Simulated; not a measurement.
¹⁷O NMR of the central transition in Ba6LiNb2IrCl2O12

Cell: a computed structure from the Materials Project (it need not be an observed phase), atoms as given.

```cif
data_structure
_symmetry_space_group_name_H-M 'P 1'
_symmetry_Int_Tables_number 1
_cell_length_a 6.1759
_cell_length_b 6.1759
_cell_length_c 15.2538
_cell_angle_alpha 92.617
_cell_angle_beta 92.617
_cell_angle_gamma 56.496
_cell_volume 484.48
loop_
_atom_site_label
_atom_site_type_symbol
_atom_site_fract_x
_atom_site_fract_y
_atom_site_fract_z
_atom_site_occupancy
Ba1 Ba 0.32714 0.32714 0.63125 1
Ba2 Ba 0.33004 0.33004 0.21261 1
Ba3 Ba 0.68127 0.68127 0.36253 1
Ba4 Ba 0.64096 0.64096 0.08062 1
Ba5 Ba 0.29867 0.29867 0.96066 1
Ba6 Ba 0.70565 0.70565 0.78375 1
Li7 Li 0.46581 0.46581 0.82933 1
Nb8 Nb 0.99803 0.99803 0.18536 1
Nb9 Nb 0.01349 0.01349 0.81535 1
Ir10 Ir 0.99768 0.99768 0.99739 1
Cl11 Cl 0.67397 0.67397 0.57535 1
Cl12 Cl 0.33096 0.33096 0.42056 1
O13 O 0.15941 0.69095 0.08394 1
O14 O 0.33096 0.83346 0.24264 1
O15 O 0.17075 0.67900 0.75177 1
O16 O 0.83346 0.33096 0.24264 1
O17 O 0.84478 0.84478 0.24242 1
O18 O 0.82289 0.31543 0.91024 1
O19 O 0.16701 0.16701 0.76005 1
O20 O 0.31543 0.82289 0.91024 1
O21 O 0.84943 0.84943 0.91079 1
O22 O 0.69095 0.15941 0.08394 1
O23 O 0.67900 0.17075 0.75177 1
O24 O 0.15061 0.15061 0.08960 1
```

Atoms are numbered from 1 in the order listed; like atoms form one site, named after its first atom.

Level of theory: DFT, PBE, plane waves and PAW, scalar-relativistic, 420 eV cutoff, Γ-centred 5×5×2 k-points, Fermi–Dirac smearing 0.02 eV.

¹⁷O has I = 5/2 and Q = -25.58 mb (Pyykkö 2018); at 14.1 T its Larmor frequency is ν₀ = 81.4 MHz. Only the quadrupole interaction is simulated: positions count from each site's isotropic chemical shift, and J coupling is left out, as are shift anisotropy and dipolar coupling, which fast spinning averages.

(1) Simulate the second-order pattern (fast magic-angle spinning, Gaussian broadening 0.1 kHz) of site O13 (1 Ir at 2.09 Å, 1 Nb at 2.18 Å, angle 84°; also 3 Ba at 2.75–2.82 Å).

Results:

(1) The calculation gives C_Q = -5.29 MHz and η = 0.35, so ν_Q = 0.794 MHz and the centre of gravity lies at -26.4 ppm (-2.15 kHz).

(offset (kHz), height): (-5.488, 0), (-5.251, 5), (-5.014, 9), (-4.777, 9), (-4.540, 9), (-4.303, 10), (-4.066, 10), (-3.829, 27), (-3.592, 40), (-3.355, 47), (-3.118, 67), (-2.881, 100), (-2.644, 72), (-2.407, 65), (-2.170, 64), (-1.933, 66), (-1.696, 72), (-1.459, 95), (-1.222, 92), (-0.985, 68), (-0.748, 58), (-0.511, 52), (-0.273, 17), (-0.036, 0)

The largest force is 0.6 eV/Å, so the atoms aren't at the calculated equilibrium and relaxing them would move these values. Without spin–orbit coupling the gradients at and beside Ir can be off by some per cent, at some sites by more.

Timing: the run behind this (24 atoms in its input) took 4.2 min on 2 threads of Arm Neoverse N1, with a peak memory of 1.5 GiB. Launch command: `dft run input.yaml --threads 2 --pin off --max-ram 5120MiB --backend cpu --events-out ev --progress --plain --runs-dir out`. The host was shared, and the program was a development build.
